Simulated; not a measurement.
ZnGeP2 (chalcopyrite)

```
ZnGeP2
1.0
   -2.71214     2.71214     5.35469
    2.71214    -2.71214     5.35469
    2.71214     2.71214    -5.35469
Zn Ge P
2 2 4
Direct
  0.75000   0.25000   0.50000
  0.00000   0.00000   0.00000
  0.25000   0.75000   0.50000
  0.50000   0.50000   0.00000
  0.12666   0.12500   0.50166
  0.62334   0.62500   0.49834
  0.37500   0.87334   0.99834
  0.87500   0.37666   0.00166
```

The slice is a (001) plane (indices of the conventional cell) through the point (0.875, 0.377, 0.002) (fractional), spanned by u = [101] and v = [011] in vectors of this cell: u (5.42 Å) and v (5.42 Å, at 90° to u). It covers one period; positions are fractions (u, v).

Method: PBEsol (plane waves to 420 eV, PAW, scalar-relativistic). k mesh 9×9×9. These are valence fields of a PAW run, semicore shells included where kept as valence: close to a nucleus they are smooth pseudo fields. Relaxed ZnGeP2 has the space group of a phase filed in the COD or a table of measured cells, and wasn't matched to it further. ZnGeP2 was relaxed with its symmetry unable to fall.

Question: Predict the map of the electrostatic potential energy of an electron, from the cell's mean on the slice.

Answer: 
```
|xxxxxx =#%@@@@@@@@@@@@@%#= xxxxx|
|xxxxxx.+#%@@@@@@@@@@@@@%#+.xxxxx|
|xxxxxx-*#%%@@@@@@@@@@@%%#*-xxxxx|
|xxxxx.=*#%%@@@@@@@@@@%%%#*=.xxxx|
|xxxx.=+*##%%@@@@@@@@@%%%##+=.xxx|
|  .-=+*###%%%@@@@@@@%%####*+=-. |
|==+***#####%%%%%%%%%%%######**+=|
|################################|
|%%%%%#######**+++++**#######%%%%|
|@@@%%%####**+-:   .-+**####%%%@@|
|@@@@@%%###*=. xxxxx .=*###%%%@@@|
|@@@@@%%%#*=.xxxxxxxxx.=*#%%%@@@@|
|@@@@@@%%#*-xxxxxxxxxxx-*#%%@@@@@|
|@@@@@@@%#+.xxxxxxxxxxx.+#%@@@@@@|
|@@@@@@@%#= xxxxxxxxxxx =#%@@@@@@|
|@@@@@@@%#= xxxxxxxxxxx =#%@@@@@@|
|@@@@@@%%#= xxxxxxxxxxx =#%%@@@@@|
|@@@@@%%%#= xxxxxxxxxxx =*%%%@@@@|
|@@@@%%%#*+:xxxxxxxxxxx:+*#%%%@@@|
|@@@%%%##*+- xxxxxxxxx -+*##%%%@@|
|%%%%%##**+=- xxxxxxx -=+**##%%%%|
|%%%%##***++=-.  x  .-=++***##%%%|
|#####**++++++==---==++++++**####|
|*******+++*************+++******|
|-==+++++++**#########**+++++++==|
|   :-=++***##%%%%%%%##***++=-:  |
|xxxx -++**###%%%%%%%%##**++- xxx|
|xxxxx -+*##%%%%@@@%%%%##*+- xxxx|
|xxxxxx:+*#%%%@@@@@@@%%%#*+:xxxxx|
|xxxxxx =*%%%@@@@@@@@@%%%#= xxxxx|
|xxxxxx =#%%@@@@@@@@@@@%%#= xxxxx|
|xxxxxx =#%@@@@@@@@@@@@@%#= xxxxx|
```
Scale: ten equal steps from 0.00 (start of ' ') to 8.33 (end of '@'), in the order ' .:-=+*#%@'. Values: electrostatic potential energy of an electron, from the cell's mean, in eV. The map has 32 points along u (one character each, u = 0 at the left) and 32 along v (v = 0 in the bottom row). Points within 1 Å of a nucleus are blanked (x), as the pseudised field means little there. Values under 0 eV are set to 0. The zero, the cell's mean, hangs on the PAW cores.
